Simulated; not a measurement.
# ZnRe: what symmetry allows forces and stress to be

```xyz
2
Lattice="2.6848 0.0000 0.0000 -1.3424 2.3251 0.0000 0.0000 0.0000 4.5252" Properties=species:S:1:pos:R:3 pbc="T T T"
Zn    0.0000    0.0000   -0.1510
Re    0.0000    1.5501    2.4136
```

All numbers below come from an electronic-structure code, DFT PBEsol, scalar-relativistic, plane waves, PAW.

Plane waves to 420 eV, a k mesh through Γ of 18×18×10 on the computed 2-atom cell and Gaussian smearing (0.10 eV); no spin polarisation.

This distorted cell has space group P3m1, with 6 operations.

Task: Without a calculation: in which directions can each atom feel a force?

Result: A force must be left unchanged by every operation that keeps its atom in place, so it lies in the space that those operations leave fixed. Atoms that the group maps onto each other feel forces of one size.
```
atom site symmetry operations at the site equivalent to atom allowed force (Cartesian)
 Zn1            3m.                       6                   1   along (0.00, 0.00, 1.00)
 Re2            3m.                       6                   2   along (0.00, 0.00, 1.00)
```

That leaves 2 independent force components of 6, tied by 1 condition that the forces sum to zero, so 1 remains. A relaxation in this cell that keeps the symmetry moves the atoms in these directions alone.

Task: And the stress tensor?

Result: It must be invariant under the point group, which leaves 2 independent components: yz, xz, xy vanish; xx = yy.

Task: Do the computed values obey this?

Result: Yes. Forces (eV/Å):
```
Zn1  0.000  0.000  3.248
Re2  0.000  0.000 -3.248
```

Stress (GPa, compression positive, xx yy zz yz xz xy): 11.33 11.33 10.13 0.00 0.00 0.00. The program imposes the same operations on density, forces and stress, so this confirms the analysis and is no independent test of the calculation.

Spin–orbit coupling is left out, which can shift energies with elements as heavy as these.

Cost: the PBEsol single point behind this (2 atoms in its input) took 25 s of wall time on one thread (processor not recorded). The program was a development build.
